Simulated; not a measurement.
## WC-type RaTe

Level of theory: DFT, PBEsol, scalar-relativistic, no spin polarisation; plane waves to 600 eV with PAW datasets, 6×6×6 k-mesh, Gaussian smearing of 0.05 eV; PAW files: the program's generated set soft_2.

```cif
data_structure
_symmetry_space_group_name_H-M 'P 1'
_symmetry_Int_Tables_number 1
_cell_length_a 4.8447
_cell_length_b 4.8447
_cell_length_c 4.4531
_cell_angle_alpha 90.000
_cell_angle_beta 90.000
_cell_angle_gamma 120.000
_cell_volume 90.52
loop_
_atom_site_label
_atom_site_type_symbol
_atom_site_fract_x
_atom_site_fract_y
_atom_site_fract_z
_atom_site_occupancy
Ra1 Ra 0.00000 0.00000 0.00000 1
Te1 Te 0.66667 0.33333 0.50000 1
```

This is a trial structure: the heavier alkaline earths' oxides and chalcogenides take the rock-salt structure.

The cell is relaxed to zero pressure at this level.

```
Space group                                           : P-6m2 (No. 187)
Volume                                                : 45.26 Å³/atom
Band gap                                              : 1.45 eV
Smallest direct gap                                   : 1.45 eV
Formation energy from the elements (0 K, uncorrected) : -1.55 eV/atom
Bulk modulus (Birch–Murnaghan)                        : 28 GPa
Shear modulus (Hill)                                  : 12.8 GPa
Young's modulus                                       : 33 GPa
Poisson's ratio                                       : 0.30
Elastically stable                                    : yes
```

Formal charges Ra²⁺, Te²⁻ balance and leave closed shells on every ion, so a band insulator is expected, and the gap is 1.45 eV.

Semilocal functionals underestimate band gaps, commonly by a third or more. Spin–orbit coupling, which matters for such heavy elements, is left out.

Wall time of the runs with 2 atoms in the input, where recorded: PBEsol fixed-volume relaxation (4 runs), 6 to 9.4 s each; PBEsol single point, 17 s; PBEsol elastic-constant run, 59 s. They ran on 4 threads of Arm Neoverse V1. Launch command: `dft run input.yaml --threads 4 --pin off --max-ram 4096MiB --backend cpu --events-out ev --progress --plain --runs-dir out`. The times give a sense of scale, and aren't a controlled comparison. The hosts were shared, so the times are rough. The program was a development build.
